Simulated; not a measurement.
W$_{2}$H$_{2}$NO$_{2}$:
```yaml
crystal:
  lattice:
    - [2.78219, 0.00000, 0.00000]
    - [-1.39109, 2.40944, 0.00000]
    - [0.00000, 0.00000, 42.00000]
  atoms:
    - { symbol: H, position: [0.33333, 0.66667, 0.40642] }
    - { symbol: O, position: [0.33333, 0.66667, 0.42957] }
    - { symbol: W, position: [0.66667, 0.33333, 0.46448] }
    - { symbol: N, position: [0.00000, 0.00000, 0.50000] }
    - { symbol: W, position: [0.33333, 0.66667, 0.53552] }
    - { symbol: O, position: [0.66667, 0.33333, 0.57043] }
    - { symbol: H, position: [0.66667, 0.33333, 0.59358] }
```
The layer is periodic in x and y and isolated along z.

Relaxed with r²SCAN+D4.

Q: All from plane-wave PAW r²SCAN+D4, unless another level is named. Give the electronic character.

A: metallic.

Q: Next, the work function?

A: 2.57 eV.

Q: Give the gap with spin–orbit coupling.

A: none.

Space group P-3m1 (M2XT2 MXene (fcc sites)-type). The layer was typed in or built on a layer type; whether it exists free-standing was not checked. The cell was relaxed with r²SCAN+D4 under the symmetry of its start; its stability against distortions is not shown here. The workflow began spin-polarised and lost its moments. No Hubbard U is applied. Scalar-relativistic: spin–orbit coupling is off unless named, which matters more the heavier the elements.

Potentials: the later of the program's two PAW sets.
